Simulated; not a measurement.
# Ac3Cu (antiAuCu3 structure)

Method: PBEsol, scalar-relativistic; no spin polarisation; PAW, 600 eV, 6×6×6 k-mesh, Gaussian smearing of 0.05 eV. The datasets are the program's generated set soft_2.

```cif
data_structure
_symmetry_space_group_name_H-M 'Pm-3m'
_symmetry_Int_Tables_number 221
_cell_length_a 5.1283
_cell_length_b 5.1283
_cell_length_c 5.1283
_cell_angle_alpha 90.000
_cell_angle_beta 90.000
_cell_angle_gamma 90.000
_cell_volume 134.87
loop_
_atom_site_label
_atom_site_type_symbol
_atom_site_symmetry_multiplicity
_atom_site_Wyckoff_symbol
_atom_site_fract_x
_atom_site_fract_y
_atom_site_fract_z
_atom_site_occupancy
Ac1 Ac 3 c 0.00000 0.50000 0.50000 1
Cu1 Cu 1 a 0.00000 0.00000 0.00000 1
```

The start was a prototype's sites filled with these elements, not a measured cell.

Question: Which orbitals carry the states at the Fermi level, and how many states are there?

Answer: Within 0.1 eV of it: Ac 6d 79 %, Ac 5f 9 % (shares among the projected shells; no valence p shell of Ac is among them). The density of states at the Fermi level is about 5.6 states/eV per cell, averaged over 0.3 eV.

Density of states (tetrahedra, averaged over 0.3 eV; states/eV per cell of 4 atoms; energy in eV from the Fermi level; projections on Löwdin-orthogonalised atomic orbitals, summed over sites):

```
    E  total  Ac 6d  Ac 5f  Cu 3d  Ac 7s  Cu 4s
-4.90    0.0    0.0    0.0    0.0    0.0    0.0
-4.60    0.0    0.0    0.0    0.0    0.0    0.0
-4.30    0.2    0.0    0.0    0.0    0.1    0.0
-4.00    0.3    0.0    0.0    0.0    0.2    0.1
-3.70    0.5    0.1    0.0    0.0    0.2    0.1
-3.40    0.9    0.3    0.0    0.0    0.3    0.2
-3.10    1.9    0.7    0.1    0.1    0.4    0.5
-2.80    2.5    1.0    0.1    0.1    0.4    0.7
-2.50    2.5    0.8    0.1    1.2    0.1    0.2
-2.20   31.6    2.2    0.3   28.2    0.6    0.1
-1.90    2.9    1.1    0.1    1.1    0.4    0.1
-1.60    1.9    0.9    0.1    0.3    0.5    0.0
-1.30    1.8    1.0    0.1    0.2    0.4    0.0
-1.00    4.1    2.7    0.3    0.3    0.6    0.1
-0.70    4.0    2.9    0.3    0.3    0.4    0.0
-0.40    6.7    5.1    0.4    0.5    0.4    0.0
-0.10    5.5    4.3    0.4    0.3    0.2    0.0
 0.20    5.2    3.9    0.5    0.2    0.2    0.0
 0.50    4.3    3.2    0.6    0.1    0.1    0.0
 0.80    4.6    3.2    0.8    0.1    0.2    0.0
 1.10    3.8    2.5    0.8    0.0    0.1    0.0
 1.40    5.8    3.9    1.2    0.0    0.2    0.0
 1.70    5.7    3.5    1.4    0.1    0.3    0.1
 2.00    3.4    1.8    1.0    0.0    0.2    0.0
 2.30    4.1    2.1    1.5    0.0    0.2    0.0
 2.60    3.7    1.9    1.4    0.0    0.2    0.0
 2.90    5.9    2.3    2.9    0.1    0.3    0.1
 3.20    6.2    2.3    3.2    0.0    0.4    0.0
 3.50    6.5    2.1    3.7    0.0    0.3    0.1
 3.80    9.0    2.5    5.7    0.0    0.4    0.1
 4.10    9.5    2.3    6.4    0.0    0.3    0.1
 4.40   13.6    2.2   10.3    0.0    0.3    0.1
 4.70   11.9    1.8    9.2    0.0    0.2    0.2
 5.00    9.7    1.4    7.5    0.0    0.2    0.2
```

No spin–orbit coupling, a notable omission for heavy elements.

The PBEsol single point behind this (4 atoms in its input) took 32 s (wall time) on 4 threads (processor not recorded). The program was a development build.
